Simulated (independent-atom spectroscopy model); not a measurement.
Simulated: angle-resolved photoelectron peak ratio of a uniform film on a substrate, with effective attenuation lengths from TPP-2M inelastic mean free paths (nominal band gaps) corrected for elastic scattering by the single-scattering albedo, Dirac-Hartree-Slater cross sections, magic-angle geometry in the dipole approximation. Angles are from the surface normal. Film MoS₂ (4.77 g/cm³) on InP (4.81 g/cm³), photon energy 1253.6 eV, peaks Mo 3d5/2 (film) and In 3d5/2 (substrate).

Attenuation lengths: 1.71 nm for the film peak in the film, 1.41 nm for the substrate peak in the film and 1.61 nm in the substrate.

Question: The model is R = R∞·[1 − exp(−d/(L_f cos θ))]/exp(−d/(L_s cos θ)), with L_f and L_s the lengths of the film and substrate peaks in the film, and R∞ = 0.4216 the ratio of the two bulk signals. How thick is the film?

```tsv
emission angle (°)	film/substrate ratio
0	69.2
10	75.0
20	96.4
30	154
```

Answer: d = 7.2 nm. At normal emission 1 − exp(−d/L_f) = 0.985 and exp(−d/L_s) = 0.00600, which gives R ≈ 69.2.
